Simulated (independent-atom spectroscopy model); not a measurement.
# Li₄V₃Ni₃W₂O₁₆: X-ray fluorescence

Material: Li₄V₃Ni₃W₂O₁₆, density 5.432 g/cm³ (from a DFT-relaxed cell). Calculated with the Sherman equation for a thick sample under monochromatic light: primary fluorescence only, ideal detector. Only a fixed set of main lines is modelled (Kα, Kβ; from Sc Lℓ, Lη, Lα, Lβ1-4,6,15, Lγ1-3; from Gd Mα and Mβ, which are rough), and Siegbahn partners within 80 eV are merged at their weighted mean. Lines under 1 keV or 0.3 % are left out.

Input settings:

```yaml
task: "xrf"
elements: ["Li", "V", "Ni", "W", "O"]
counts: [4, 3, 3, 2, 16]
density: 5.432   # g/cm^3
photon_energy: 8.048   # keV
incidence_angle: 45   # deg
take_off_angle: 45   # deg
```

Conditions: 8.048 keV photons, incidence 45°, take-off 45° from the surface.

```
energy (keV)  assignment  relative intensity  depth (μm)
       1.773     W Mα1,2                 2.1        0.85
       1.834        W Mβ                0.63        0.77
       4.950     V Kα1,2               100.0         3.4
       5.427     V Kβ1,3                15.5         4.0
```

The depth is the 1/e sampling depth of each line in this geometry.

No peak is listed for Li, Ni, O: its lines are not excited, lie outside the range or fall under the cut.
